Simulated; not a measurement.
# ZnO, first-principles data

ZnO:
```yaml
crystal:
  lattice:
    - [3.91109, 0.00000, 0.00000]
    - [0.00000, 3.91109, 0.00000]
    - [0.00000, 0.00000, 3.41501]
  atoms:
    - { symbol: Zn, position: [0.50000, 0.00000, 0.06085] }
    - { symbol: Zn, position: [0.00000, 0.50000, 0.93915] }
    - { symbol: O, position: [0.00000, 0.00000, 0.00000] }
    - { symbol: O, position: [0.50000, 0.50000, 0.00000] }
```

Space group P4/nmm (No. 129); conventional cell a = 3.911 Å, b = 3.911 Å, c = 3.415 Å, α = 90.00°, β = 90.00°, γ = 90.00°.

Method: LDA (plane waves, PAW). Structure relaxed to zero pressure with the same functional. Other levels are named where they apply.

Cell and energy:

```yaml
volume_per_atom: 13.06 Å³
density: 5.17 g/cm³
Formation energy from the elements (no fitted shifts): -1.07 eV/atom
```

Electronic structure:

```yaml
electronic_character: metallic (no gap)
Density of states at the Fermi level: 0.06 states/eV per atom (mean over ±0.08 eV)
```

Phonons:

```yaml
highest_zone_centre_frequency: 588 cm⁻¹
zone_centre_stability: unstable, softest mode 201i cm⁻¹
```

A made-up cell: these elements were put on the sites of a structure type; neither database checked (COD, Materials Project) lists it. It is not the phase usual at ambient conditions (space group No. 186). Symmetry was held in the LDA relaxation. A crystal of weakly bound layers computed without a dispersion correction: the cell and the soft elastic constants depend strongly on that. As this level gives no gap, phonon frequencies hold no LO–TO term and depend on the k-mesh and smearing (Fermi–Dirac, 0.1 eV here). The references are the lowest solids computed at this level, not always the standard phases (solids in place of the gases).

Potentials: the earlier of the program's two PAW sets. The files were generated under PBE; for other functionals the program regenerates the frozen cores, and for LDA and PBEsol the local potential too.
